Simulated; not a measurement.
TiPbO3 (P4mm), relaxed with r²SCAN (plane waves, PAW): a = 3.842 Å, b = 3.842 Å, c = 4.486 Å, α = 90.00°, β = 90.00°, γ = 90.00°.

```
Quantity        Value
--------------  -----
gap (eV)         2.15
ΔH_f (eV/atom)  -2.52
```

**Question.** The same phase is relaxed and computed with PBEsol in the same code. What are the cell and these values now?

**Answer.** a = 3.861 Å, b = 3.861 Å, c = 4.259 Å, α = 90.00°, β = 90.00°, γ = 90.00°.

gap (eV): 1.70
ΔH_f (eV/atom): -2.34

Relaxed far from the usual cell of the phase: TiPbO3, P4mm (Ti on 1b, Pb on 1a, O on 1b, O on 2c) with r²SCAN. All cells were relaxed under the symmetry of their starts (and spin orders); stability against distortions was not tested throughout. Rows with no word on spin ran without spin polarisation. Spin–orbit coupling is left out wherever it is not named.

Potentials: the later of the program's two PAW sets.

The program is a plane-wave DFT code.

Formation energies count from the lowest solids of the elements computed at the same level, not from gases.
